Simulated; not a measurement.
Crystals of one structure type (rock salt) and one family of elements, relaxed and computed with an electronic-structure code at the PBEsol level (PAW).

| crystal | V (Å³/atom) | B₀ by P(V) fit (GPa) |
|---|---|---|
| LiF | 8.05 | 72.1 |
| LiCl | 16.23 | 35.1 |
| LiBr | 19.80 | ? |
| NaBr | 26.02 | 21.5 |
| RbCl | 35.02 | 16.5 |
| CsCl | 41.03 | 14.7 |
| KI | 43.00 | 12.2 |

Task: Fit a straight line to ln B₀ against ln V and predict the withheld value.

Result: Least squares on the 6 shown rows: ln B₀ = -1.02 × ln V + (6.407), with a scatter of 4 %. For LiBr this gives 28.8. The run itself gave 28.8, within the scatter.

Not the usual ambient phase: CsCl, rock salt. All cells were relaxed under the symmetry of their starts (and spin orders); stability against distortions was not tested throughout. Scalar-relativistic: spin–orbit coupling is off unless named, which matters more the heavier the elements.

Potentials: the later of the program's two PAW sets.
